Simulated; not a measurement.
# Property card for HfSO

HfSO:
```
HfSO
1.0
    5.68060     0.00000     0.00000
    0.00000     5.68060     0.00000
    0.00000     0.00000     5.68060
Hf S O
4 4 4
Direct
  0.67995   0.82005   0.17995
  0.82005   0.17995   0.67995
  0.17995   0.67995   0.82005
  0.32005   0.32005   0.32005
  0.91880   0.41880   0.08120
  0.58120   0.58120   0.58120
  0.41880   0.08120   0.91880
  0.08120   0.91880   0.41880
  0.40481   0.59519   0.09519
  0.09519   0.40481   0.59519
  0.90481   0.90481   0.90481
  0.59519   0.09519   0.40481
```

Space group P2_13 (No. 198); conventional cell a = 5.6806 Å, b = 5.6806 Å, c = 5.6806 Å, α = 90.00°, β = 90.00°, γ = 90.00°.

Method: the unnamed program at the r²SCAN level (PAW). The cell and atoms are relaxed at this level. Other levels are named where they apply.

Cell and energy:

```yaml
volume_per_atom: 15.28 Å³
density: 8.21 g/cm³
Formation energy from the elements (no fitted shifts): -2.79 eV/atom
```

Electronic structure:

```yaml
band_gap: 3.29 eV (indirect)
valence_band_maximum: at Γ
conduction_band_minimum: on the Γ–R line, 80 % of the way from Γ (8 equivalent valleys)
smallest_direct_gap_on_the_standard_path: 4.00 eV
electron_effective_mass: 0.88, 0.97, 0.97 mₑ (principal values)
HSE06 gap on the r²SCAN cell: 4.01 eV
```

Mechanics:

```yaml
Bulk modulus (Birch–Murnaghan fit): 151 GPa
Pressure derivative B′: 4.5
```

Charges:

```yaml
bader_charges: Hf +2.53, S -1.20, O -1.33 e
```

The workflow started from a Materials Project entry (that database holds measured and hypothetical structures alike); the Crystallography Open Database copy checked does not list it. Whether it is the stable phase at ambient conditions was not checked. The cell was relaxed with r²SCAN under the symmetry of its start; its stability against distortions is not shown here. The run is not spin-polarised. The references are the lowest solids computed at this level, not always the standard phases (solids in place of the gases). Scalar-relativistic: spin–orbit coupling is off unless named, which matters more the heavier the elements.

Potentials: the later of the program's two PAW sets.
